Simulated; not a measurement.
# Energy ranking of Al₂ClF structures

All numbers below come from an electronic-structure code, DFT PBE, scalar-relativistic, plane waves, PAW. Settings: cutoff 420 eV, Γ-centred meshes spaced at most about 0.3 Å⁻¹, and about 0.25 Å⁻¹ or finer for metals (2π included), Gaussian smearing. No spin polarisation.

Energies over the elements count from the elements' standard structures at the same level (Cl₂, F₂ as molecules), with no fitted energy shifts.

These are static total energies at zero pressure. Larger cells and other orderings weren't all tried, so the list isn't exhaustive. Kohn–Sham gaps at this level usually fall short of measured ones.

Invented guesses were relaxed alike, and ends that match in structure were merged. ΔE counts from the first row. Coordination counts Cl or F atoms around Al (for each partner element, those within 1.25 times its shortest distance or 1.15 times the sum of covalent radii, where it is the nearest in units of that sum or under 1.3; a plus sign parts groups by distance over the sum of covalent radii; the shortest distance is added where it exceeds 1.18 times the sum of covalent radii; a slash parts the counts of unlike sites). The ends were matched against large subsets of the Crystallography Open Database and the Materials Project, so a missing match doesn't prove that a structure is unreported.

```tsv
#	reached from	type and space group	atoms	Å³/atom	coordination	ΔE (meV/atom)	gap on mesh (eV)	in databases
1	a relaxed cell, shaken at random and relaxed again	Cm (No. 8)	8	19.5	Al 1/1+1/2/3	0	0.00	no match
2	a relaxed cell, shaken at random and relaxed again	Immm (No. 71)	4	16.4	Al 2	158	0.00	no match
3	random cell	Cmmm (No. 65)	4	18.6	Al 2	314	0.00	no match
4	LiAlO2 type (R-3m)	R-3m (No. 166)	4	20.5	Al 3+1 from 3.0 Å	611	0.00	no match
5	Li2TlHg type (P4/mmm)	P4/mmm (No. 123)	4	19.1	Al 4 from 3.1 Å	688	0.00	no match
6	CePd2Pt type (P4/mmm)	P4/mmm (No. 123)	4	18.2	Al 4 from 2.9 Å	743	0.00	no match
7	DyErTe2 type (P4/mmm)	P4/mmm (No. 123)	4	23.6	Al 2 from 2.9 Å/4 from 2.8 Å	773	0.10	no match
8	random cell	P6/mmm (No. 191)	4	27.6	Al 3 from 2.8 Å	1330	0.00	no match
```

The lowest: Space group Cm (No. 8), monoclinic, a = 10.226 Å, b = 3.407 Å, c = 9.516 Å, β = 110.2°. Al on its first site is surrounded by 1 F at 1.82 Å; Al on its second site is surrounded by 1 F at 1.84 Å and 1 Cl at 2.20 Å; Al on its third site has 1 F at 1.86 Å and 2 Cl at 2.42 Å; Cl on its first site has 2 Al at 2.42 Å; F on its first site has 2 Al at 1.84–1.86 Å; 3 more sites not described. Its energy over the elements is −1.32 eV/atom. A negative formation energy is needed for stability but isn't enough: competing phases decide. An observed structure of this formula, if there is one, may be missing.

```cif
data_structure
_symmetry_space_group_name_H-M 'Cm'
_symmetry_Int_Tables_number 8
_cell_length_a 10.2259
_cell_length_b 3.4074
_cell_length_c 9.5161
_cell_angle_alpha 90.000
_cell_angle_beta 110.172
_cell_angle_gamma 90.000
_cell_volume 311.24
loop_
_atom_site_label
_atom_site_type_symbol
_atom_site_symmetry_multiplicity
_atom_site_Wyckoff_symbol
_atom_site_fract_x
_atom_site_fract_y
_atom_site_fract_z
_atom_site_occupancy
Al1 Al 2 a 0.32013 0.00000 0.88713 1
Al2 Al 2 a 0.95416 0.00000 0.51241 1
Al3 Al 2 a 0.82730 0.00000 0.11001 1
Al4 Al 2 a 0.10619 0.50000 0.71759 1
Cl1 Cl 2 a 0.67219 0.50000 0.14339 1
Cl2 Cl 2 a 0.23307 0.50000 0.49297 1
F1 F 2 a 0.93379 0.00000 0.31242 1
F2 F 2 a 0.96933 0.50000 0.82408 1
```

The second: Space group Immm (No. 71), orthorhombic, a = 3.042 Å, b = 5.066 Å, c = 8.509 Å. Al is surrounded by 1 F at 1.88 Å and 1 Cl at 2.38 Å; Cl is surrounded by 2 Al at 2.38 Å; F has 2 Al at 1.88 Å. Counting Cl or F atoms around Al, the first has Al 1/1+1/2/3 and the second has Al 2. Shaken at random and relaxed again, row 3 falls into row 2, 156 meV/atom lower, so it is a saddle point or a shallow minimum. Shaken at random and relaxed again, row 6 falls into row 1, 0.74 eV/atom lower, so it is a saddle point or a shallow minimum. Cells without such a test can be saddle points.

```xyz
4
Lattice="-1.5209 2.5329 4.2547 1.5209 -2.5329 4.2547 1.5209 2.5329 -4.2547" Properties=species:S:1:pos:R:3 pbc="T T T"
Al    0.0000    0.0000    2.3777
Al    0.0000    0.0000    6.1316
Cl    0.0000    0.0000    0.0000
F     0.0000    0.0000    4.2547
```

Some structure types and database cells were kept out of the candidates from the start, so a known form may be missing.
